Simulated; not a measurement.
The relaxed structure here is the arsenic-type (A7) form of P, known as a high-pressure phase and relaxed here at zero pressure. The layered form known at ambient pressure, black phosphorus, has space group No. 64.

One stationary structure of P. Space group R-3m (No. 166), AFLOW prototype A_hR2_166_c (A7, as in As). All values below come from PBEsol (plane waves to 420 eV, PAW, scalar-relativistic).

```cif
data_P2
_chemical_formula_sum 'P2'
_space_group_name_H-M_alt 'P 1'
_space_group_IT_number 1
_cell_length_a 3.54027
_cell_length_b 3.54027
_cell_length_c 3.54027
_cell_angle_alpha 58.158
_cell_angle_beta 58.158
_cell_angle_gamma 58.158
loop_
_space_group_symop_operation_xyz
  'x, y, z'
loop_
_atom_site_label
_atom_site_type_symbol
_atom_site_fract_x
_atom_site_fract_y
_atom_site_fract_z
_atom_site_occupancy
P1 P 0.23373 0.23373 0.23373 1
P2 P 0.76627 0.76627 0.76627 1
```

```yaml
volume_per_atom: 15.03 Å³
density: 3.42 g/cm³
band_gap: zero (metallic)
Density of states at the Fermi level: about 0.20 states/eV/atom (0.05 eV Fermi–Dirac broadening, 16×16×16 k-mesh)
shortest_distances: P–P 2.31 Å
k-mesh: 16×16×16
```

No spin polarisation in the result.

The run could not lose the symmetry of its start: the end is stationary, and may be a saddle point rather than a minimum.

It was reached from a disturbed copy of a I4/mmm (No. 139) cell.
